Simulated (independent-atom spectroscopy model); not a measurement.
Simulated ion backscattering from a thin film (Rutherford cross sections with L'Ecuyer screening, mean atomic weights, no energy loss or resonances); ideal resolution, and atoms about as light as the ion give no peak. Conditions: 3 MeV ⁷Li ions, scattering angle 150°.

Question: Which composition gives this spectrum?

```
energy (keV)  relative intensity
         515                 2.4
         703                0.49
        2419               100.0
```

In this model the signal per atom, relative to the largest, is 0.0171 for the peak at 515, 0.0244 for the peak at 703, 1.00 for the peak at 2419.

A. Sb₆O₅F₈
B. Sb₅O₇F
C. SbOF
D. Sb₃O₄F

Answer: B. Assignments: 515 O, 703 F, 2419 Sb. Intensity over signal per atom gives O 2.4/0.0171 ≈ 140, F 0.49/0.0244 ≈ 20, Sb 100.0/1.00 ≈ 100, in the ratio 7 : 1 : 5.
